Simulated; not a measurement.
Ru₂W: competing structures

Method: DFT PBE, scalar-relativistic, plane waves, PAW. All cells share a 420 eV cutoff and Γ-centred k meshes spaced at most about 0.3 Å⁻¹ (about 0.25 or finer for metals, 2π included). No spin polarisation.

The zero of energy is the elements' standard structures at the same level; no fitted shifts are applied.

These are static total energies at zero pressure. The comparison covers the computed candidates alone. Spin–orbit coupling, which can matter for W, is left out.

Invented guesses were relaxed alike, and ends that match in structure were merged. ΔE counts from the first row. Coordination counts all near atoms (those within 1.25 times the shortest distance at each site; a plus sign parts nearer from farther groups). The ends were matched against large subsets of the Crystallography Open Database and the Materials Project, so a missing match doesn't prove that a structure is unreported.

```tsv
#	reached from	type and space group	atoms	Å³/atom	coordination	ΔE (meV/atom)	gap on mesh (eV)	in databases
1	B2Mo type (P6/mmm)	P6/mmm (No. 191)	3	14.8	Ru 11, W 14	0	0.00	no match
2	TiSi2 type (Fddd)	Fddd (No. 70)	6	14.9	Ru 10+4, W 10+4	19	0.00	no match
3	MoSi2 (C11b) type (I4/mmm)	I4/mmm (No. 139)	3	15.2	Ru 13, W 8+4	111	0.00	no match
4	Al2Pt type (Fm-3m)	fluorite, Fm-3m (No. 225)	3	17.2	Ru 4+6, W 8	299	0.00	no match
5	random cell	P6/mmm (No. 191)	3	16.0	Ru 8, W 2+6	722	0.00	no match
6	random cell	P4/mmm (No. 123)	3	20.0	Ru 4, W 6	1452	0.00	no match
```

The lowest: Space group P6/mmm (No. 191), hexagonal, a = 4.319 Å, c = 2.741 Å. Ru has 3 Ru at 2.49 Å, 2 Ru at 2.74 Å and 6 W at 2.85 Å; W has 2 W at 2.74 Å and 12 Ru at 2.85 Å. Its energy over the elements is +0.19 eV/atom. A positive value: parting into the elements would lower its energy. An observed structure of this formula, if there is one, may be missing.

Space group P6/mmm (No. 191). a = 4.319 Å, b = 4.319 Å, c = 2.741 Å, α = 90.00°, β = 90.00°, γ = 120.00°
| atom | site | symmetry | x | y | z |
| --- | --- | --- | --- | --- | --- |
| Ru | 2d | -6m2 | 0.3333 | 0.6667 | 0.5000 |
| W | 1a | 6/mmm | 0.0000 | 0.0000 | 0.0000 |

The second: Space group Fddd (No. 70), orthorhombic, a = 4.933 Å, b = 8.015 Å, c = 9.035 Å. Around Ru lie 3 W at 2.61–2.64 Å, 5 Ru at 2.69–2.79 Å, 2 W at 2.83 Å and 4 Ru at 3.26 Å; around W lie 6 Ru at 2.61–2.64 Å, 4 Ru at 2.83 Å and 4 W at 3.26 Å. Counting all near atoms, the first has Ru 11, W 14 and the second has Ru 10+4, W 10+4. Shaken at random and relaxed again, row 1 came back. Cells without such a test can be saddle points.

```cif
data_structure
_symmetry_space_group_name_H-M 'Fddd:1'
_symmetry_Int_Tables_number 70
_cell_length_a 4.9332
_cell_length_b 8.0155
_cell_length_c 9.0349
_cell_angle_alpha 90.000
_cell_angle_beta 90.000
_cell_angle_gamma 90.000
_cell_volume 357.26
loop_
_atom_site_label
_atom_site_type_symbol
_atom_site_symmetry_multiplicity
_atom_site_Wyckoff_symbol
_atom_site_fract_x
_atom_site_fract_y
_atom_site_fract_z
_atom_site_occupancy
Ru1 Ru 16 f 0.75000 0.57568 0.25000 1
W1 W 8 b 0.75000 0.25000 0.25000 1
```

Some candidate types were left out of the draw beforehand, so a known form may be missing.
